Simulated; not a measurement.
K₂MgH₄:
```
CELL_PARAMETERS angstrom
     -2.01078     2.01078     6.77958
      2.01078    -2.01078     6.77958
      2.01078     2.01078    -6.77958
ATOMIC_POSITIONS crystal
  K  0.64378 0.64378 0.00000
  K  0.35622 0.35622 0.00000
  Mg 0.00000 0.00000 0.00000
  H  0.00000 0.50000 0.50000
  H  0.50000 0.00000 0.50000
  H  0.85235 0.85235 0.00000
  H  0.14765 0.14765 0.00000
```

Relaxed with HSE06. Special points in fractions of this cell's reciprocal vectors: Γ (0.000, 0.000, 0.000); X (0.000, 0.000, 0.500); P (0.250, 0.250, 0.250); N (0.000, 0.500, 0.000); M (0.500, 0.500, -0.500); S (0.272, 0.728, -0.272); S0 (-0.272, 0.272, 0.272); R (-0.044, 0.044, 0.500); G (0.500, 0.500, -0.044).

Q: List the band energies nearest the valence-band maximum at these points for DFT-HSE06 with PAW potentials.

A: In eV from the valence-band maximum; about four levels below and three above (degenerate sets whole), none deeper than 8.9 eV; points with the same levels are listed once.

| k | below | above |
|---|---|---|
| Γ | -5.07 -1.71 -0.70 0.00 | 6.37 6.92 7.03 7.03 |
| X | -1.90 -1.90 -1.87 -1.28 | 5.33 6.20 6.23 |
| P | -1.90 -1.90 -1.87 -1.29 | 5.64 5.78 6.25 6.25 |
| N | -3.35 -2.29 -1.13 -0.09 | 4.96 5.72 7.39 |
| M | -4.83 -2.39 -0.31 -0.01 | 6.32 7.05 7.05 |
| S | -3.39 -2.21 -1.23 -0.04 | 4.92 6.02 7.25 |
| R | -2.19 -1.87 -1.60 -1.29 | 5.43 6.16 6.21 |

Space group I4/mmm. The first step of the workflow began from a Materials Project structure, measured or hypothetical; the Crystallography Open Database files this formula in space group No. 139, but the cells were not matched. Its standing as an ambient phase is unchecked. Symmetry was held in the HSE06 relaxation; its stability against distortions is not shown here. The hybrid was solved on a coarse mesh, the path and, where they were found, the r²SCAN edge points; its band edges are the extreme levels among these.

Potentials: the later of the program's two PAW sets.
